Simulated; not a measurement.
**TiS2 (CdI2 type), scan of one atom of the cell**

Starting cell, TiS2 (CdI2 type):

```yaml
crystal:
  lattice:
    - [3.36059, 0.00000, 0.00000]
    - [-1.68029, 2.91036, 0.00000]
    - [0.00000, 0.00000, 5.52244]
  atoms:
    - { symbol: Ti, position: [0.00000, 0.00000, 0.00000] }
    - { symbol: S, position: [0.33333, 0.66667, 0.25857] }
    - { symbol: S, position: [0.66667, 0.33333, 0.74143] }
```

In each cell atom 2 (S, nearest neighbour Ti at 2.409 Å; its periodic images, 3.4 Å or more away, move with it) moves by s·(0.577, 0.577, 0.577) (along Cartesian [111]), the rest being held.

Level of theory: PBE-D3(BJ) (plane waves to 420 eV, PAW, scalar-relativistic). k mesh 13×13×7 (Γ-centred), Fermi-Dirac smearing 0.05 eV. The energy includes the smearing's −TS. Stress and pressure are positive under compression. Left out: 2 of 11 points, with atoms too close for the PAW data. With partly filled bands, energies and forces of such displacements shift with the k mesh and the smearing. F∥ is the force on the atom along that direction. F⊥ is the part of the force across the line. At this level the bands of TiS2 touch or barely overlap. TiS2 is run without spin polarisation. TiS2 was relaxed with its symmetry unable to fall. The zero of ΔE is the undisplaced structure.

| s (Å) | ΔE (meV/cell) | |F⊥| (eV/Å) | F∥ (eV/Å) | P (GPa) |
|---|---|---|---|---|
| -0.432 | 838 | 2.265 | 4.495 | 14.2 |
| -0.288 | 333 | 1.186 | 2.579 | 8.1 |
| -0.144 | 74 | 0.495 | 1.087 | 3.4 |
| 0.000 | 0 | 0.004 | 0.003 | 0.0 |
| 0.144 | 57 | 0.395 | -0.740 | -2.3 |
| 0.288 | 199 | 0.752 | -1.197 | -3.7 |
| 0.432 | 396 | 1.073 | -1.520 | -4.5 |
| 0.576 | 635 | 1.374 | -1.795 | -4.9 |
| 0.720 | 912 | 1.661 | -2.050 | -4.9 |

Read from the data:

| Quantity | Result |
|---|---|
| Energy at s = 0.720 Å | 912 meV/cell |
| Force along the line at s = -0.432 Å | 4.49 eV/Å |
| Symmetry of the curve | not even: the negative side lies higher at ±0.432 Å |
| Shape of the curve | a single well with its minimum at or next to zero displacement |
| Force constant k = d²E/ds² at s = 0 (finite differences) | 6.27 eV/Å² |
| Harmonic estimate at the end of the scan | ½ks² = 1626 meV/cell against the computed 912 meV/cell, so the well is softer than harmonic there |

(A displaced cell: forces are minus the slopes of the energy, force constants its curvatures, and phonons follow from these.)
